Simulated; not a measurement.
All numbers below come from DFT PBE, scalar-relativistic, plane waves, PAW. All cells share a 420 eV cutoff and Γ-centred k meshes spaced at most about 0.3 Å⁻¹ (about 0.25 or finer for metals, 2π included). No spin polarisation.

Temperature and zero-point effects are left out.

Compare these two cells of TaSF, each relaxed at this level.

1.

```
Ta S F
1.0
     3.86806    0.00000    0.00000
     0.00000    4.12844    0.00000
     0.00000    0.00000    6.39759
Ta S F
2 2 2
Direct
  0.50000 0.00000 0.71640
  0.50000 0.00000 0.28360
  0.00000 0.00000 0.00000
  0.00000 0.00000 0.50000
  0.50000 0.50000 0.75412
  0.50000 0.50000 0.24588
```

2.

```
Ta S F
1.0
     3.46635    0.00000    0.00000
     0.00000    3.46635    0.00000
     0.00000    0.00000    4.16828
Ta S F
1 1 1
Direct
  0.50000 0.50000 0.50000
  0.00000 0.00000 0.50000
  0.50000 0.50000 0.00000
```

Problem. Which is lower in energy, and by how much?

Solution. Cell 1 is lower, by 43 meV/atom. Cell 1 has space group Pmmm (No. 47), 17.0 Å³/atom and no gap on its mesh; cell 2 has space group P4/mmm (No. 123), 16.7 Å³/atom and no gap. In cell 1, around Ta lie 2 F at 2.08 Å, 2 S at 2.38 Å, 2 S at 2.65 Å and 1 Ta at 2.77 Å; S on its first site has 4 Ta at 2.65 Å; around F lie 2 Ta at 2.08 Å; 1 more site not described. In cell 2, Ta is surrounded by 2 F at 2.08 Å and 4 S at 2.45 Å; around S lie 4 Ta at 2.45 Å; F has 2 Ta at 2.08 Å. Origin: cell 1, invented, then shaken at random and relaxed again; cell 2, invented. Shaken at random and relaxed again, cell 2 falls into cell 1, 43 meV/atom lower, so it is a saddle point or a shallow minimum.

These runs have no spin–orbit coupling, which can matter for Ta. Cells without such a test can be saddle points.
